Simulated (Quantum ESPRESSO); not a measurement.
**Quadrupole interaction in K₂GeF₆ (changed cell)**

```
CELL_PARAMETERS angstrom
      5.60579     0.00000     0.00000
     -2.80290     4.85476     0.00000
      0.00000     0.00000     4.60766
ATOMIC_POSITIONS crystal
  K  0.33333 0.66667 0.70980
  K  0.66667 0.33333 0.29020
  Ge 0.00000 0.00000 0.00000
  F  0.84538 0.15462 0.78006
  F  0.15462 0.84538 0.21994
  F  0.84538 0.69076 0.78006
  F  0.15462 0.30924 0.21994
  F  0.30924 0.15462 0.78006
  F  0.69076 0.84538 0.21994
```
The cell was made here from a computed Materials Project entry: K1 and its equivalents moved by 0.04 Å along (0.00, 0.00, 1.00), space group kept. The parent is K2GeF6 in P-3m1; whether this form has been observed was not checked. Stability against distortions was not tested.

Principal values are ordered |Vxx| ≤ |Vyy| ≤ |Vzz|, η = (Vxx − Vyy)/Vzz, and C_Q = eQVzz/h is given by its size. Cores are frozen. Against all-electron runs on small test molecules, this scheme's |Vzz| missed by +10 % on K, −6 to +4 % (−29 % in KF) on F. Ge had no test against all-electron runs. The structure is static (0 K, no zero-point motion).

Quadrupole moments taken as inputs (sizes, barn, from the tables of PySCF and pymatgen): ³⁹K 0.0585, ⁷³Ge 0.196.

Question: What do the calculations give at each independent site (field gradients by the PAW reconstruction of the field gradient on a scalar-relativistic PBE ground state (a modified build of Quantum ESPRESSO, JTH datasets), 22.5 Ha, k-mesh 5×5×5 through Γ)?

Answer: 
```
site                        site symmetry  Vzz (10²¹ V/m²)   η_Q  ∣C_Q∣ (MHz)
--------------------------  -------------  ---------------  ----  -----------
K (atoms 1, 2)                         3m             0.39  0.00   0.56 (³⁹K)
Ge (atom 3)                           -3m             1.07  0.00  5.08 (⁷³Ge)
F (atoms 4, 5, 6, 7, 8, 9)              m            13.69  0.10            –
```
